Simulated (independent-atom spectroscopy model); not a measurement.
## ZrCoF₆: X-ray fluorescence

Material: ZrCoF₆, density 3.637 g/cm³ (from a cell in the Crystallography Open Database). Simulated primary fluorescence of a thick homogeneous sample (Sherman equation, xraylib cascade cross sections); no secondary enhancement or detector response. Only a fixed set of main lines is modelled (Kα, Kβ; from Sc Lℓ, Lη, Lα, Lβ1-4,6,15, Lγ1-3; from Gd Mα and Mβ, which are rough), and Siegbahn partners within 80 eV are merged at their weighted mean. Lines under 1 keV or 0.3 % are left out.

Conditions: 30 keV photons, incidence 90°, take-off 30° from the surface.

```
energy (keV)  assignment  relative intensity  depth (μm)
       6.925    Co Kα1,2                 5.1          14
       7.649    Co Kβ1,3                0.90          18
      15.691      Zr Kα2                51.6          53
      15.775      Zr Kα1               100.0          53
      17.662    Zr Kβ1,3                31.5          68
      17.969      Zr Kβ2                 4.7          70
```

The depth is the 1/e sampling depth of each line in this geometry.

Q: How do the shares of the listed intensity compare with the atomic fractions?

A: Zr: 96.9 % of the intensity, 12.5 % of the atoms; Co: 3.1 % of the intensity, 12.5 % of the atoms. Excitation, fluorescence yield and absorption in the matrix differ from line to line. No peak is listed for F (not excited, outside the range or under the cut).
